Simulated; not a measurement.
Formation energies at 0 K from the unnamed program at the PBEsol level (PAW), against the elements in the same set-up, with no fitted corrections:

```tsv
phase	ΔH_f (eV/atom)
CuAu, L1₀ or tetragonal B2	-0.057
Cu3Au, Cu3Au type	-0.044
```

Problem. Is CuAu3, Cu3Au type stable against these phases and the elements? Estimate its formation energy too.

Solution. Its ΔH_f is -0.022 eV/atom. The lowest competing mixture is 0.50 CuAu + 0.50 Au (fractions of atoms) at -0.028 eV/atom, so it lies 6 meV/atom above it and would decompose at this level. Experiment nevertheless knows ordered CuAu3 at low temperature: semilocal functionals make the formation energies of ordered Cu–Au compounds too weak, and the verdict here is likely a miss of the method. The full set behind this holds at least three quarters of the ordered compounds of these elements in the selection from the Crystallography Open Database that was checked; others could change the result.

All cells were relaxed under the symmetry of their starts (and spin orders); stability against distortions was not tested throughout. Rows with no word on spin ran without spin polarisation. Scalar-relativistic: spin–orbit coupling is off unless named, which matters more the heavier the elements.

Potentials: the later of the program's two PAW sets.

Formation energies count from the lowest solids of the elements computed at the same level, not from gases.
